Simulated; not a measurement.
SrZrO$_{3}$ (cubic perovskite, Pm-3m) at seven volumes, plane-wave PAW PBE, scaled uniformly. One row is withheld.

| V (Å³/atom) | P (GPa) |
|---|---|
| 15.329 | 9.58 |
| 15.835 | 5.88 |
| 16.340 | ? |
| 16.845 | 0.00 |
| 17.351 | -2.33 |
| 17.856 | -4.33 |
| 18.362 | -6.04 |

Fit the shown pressures and predict the withheld one.

P = (3/2)B₀(x^(7/2) − x^(5/2))[1 + (3/4)(B′ − 4)(x − 1)] with x = (V₀/V)^(2/3). Least squares on the six rows gives V₀ = 16.845 Å³/atom, B₀ = 83.7 GPa, B′ = 4.11. At V = 16.340, x = 1.0205 and P = 2.71 GPa. The run itself gave 2.72 GPa.

The workflow started from an entry of the Crystallography Open Database (COD), which files this formula under 3 space groups. Whether it is the stable phase at ambient conditions was not checked. The cell was relaxed with PBE under the symmetry of its start; whether a distortion lowers the energy is not shown. The run is not spin-polarised. The volume lies over 15 % above that of the usual cell of this phase: another minimum, or an error of the functional.

Potentials: the later of the program's two PAW sets.
